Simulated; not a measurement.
A 3-atom cell of TeSe2 (C2) from a materials database, relaxed with r2SCAN+rVV10, was run in a plane-wave code under altered settings. All numbers are computed, without spin polarisation but where a row says otherwise.

```yaml
crystal:
  lattice:
    - [3.79782, -2.12972, 0.01194]
    - [3.79782, 2.12972, 0.01194]
    - [-0.12008, 0.00000, 5.34465]
  atoms:
    - { symbol: Te, position: [0.74507, 0.25493, 0.50000] }
    - { symbol: Se, position: [0.01169, 0.75676, 0.84012] }
    - { symbol: Se, position: [0.24324, 0.98831, 0.15988] }
```

The base run's other keys:
```yaml
kpoints:
  mp_grid: { grid: [4, 4, 2] }
hamiltonian:
  xc: hse06
scf:
  occupations: { method: fixed }
  n_extra_bands: 4
```

It takes 19 iterations with 1703 plane waves at 420 eV and 14 k points, and leaves a mean stress of -0.07 GPa. The gap over this mesh is 1.487 eV. It ran on 4 threads of Arm Neoverse N1, on a shared host.

Outcomes, with energy and stress as changes against the base:
```
                                      setting    outcome  ΔF (meV/atom)  Δ mean stress (GPa)  gap on the mesh (eV)  iterations  wall time
        PBE hybrid, exx coeff 0.2, unscreened  converged              –                 +0.3                 1.877          20       33 s
  PBE hybrid, exx coeff 0.3, omega 0.2078 1/Å  converged              –                 -0.4                 1.616          20       36 s
hamiltonian.xc: r2scan50 (cutoff then 500 eV)  converged              –                 -1.8                 3.526          21       67 s
                scf.occupations: gaussian 0.2  converged            0.0                  0.0                 1.487          19       35 s
```
A dash marks a value that wasn't obtained or can't be compared. Stress is positive in compression. The base took 35 s. The base's mesh is coarse for a hybrid, so its own values aren't converged.

- PBE hybrid, exx coeff 0.2, unscreened. That is 20 % exact exchange, at all ranges, against HSE06's 25 % screened at 0.208 1/Å. The mean stress moves by +0.3 GPa and the gap on the mesh by +0.390 eV (to 1.877). Totals of different functionals aren't comparable.
- PBE hybrid, exx coeff 0.3, omega 0.2078 1/Å. That is 30 % exact exchange, screened with ω = 0.2078 1/Å, against HSE06's 25 % screened at 0.208 1/Å. The mean stress moves by -0.4 GPa and the gap on the mesh by +0.129 eV (to 1.616). Totals of different functionals aren't comparable. The program warns that on this mesh the truncation of the exchange isn't bounded, so part of the change can be an error of the mesh.
- hamiltonian.xc: r2scan50. The cutoff follows the functional, from 420 to 500 eV. The mean stress moves by -1.8 GPa and the gap on the mesh by +2.040 eV (to 3.526). It's another functional on the same cell, so totals aren't comparable.

Within 1 meV an atom, 0.1 GPa and 0.005 eV of the base stay: scf.occupations: gaussian 0.2.

Spin-orbit coupling is left out, which matters wherever the heavy atoms make up the band edges.

The program warns that its thresholds are loose for a hybrid's stress.

The meshes of the hybrids are coarse, so their gaps aren't converged to the digits shown.
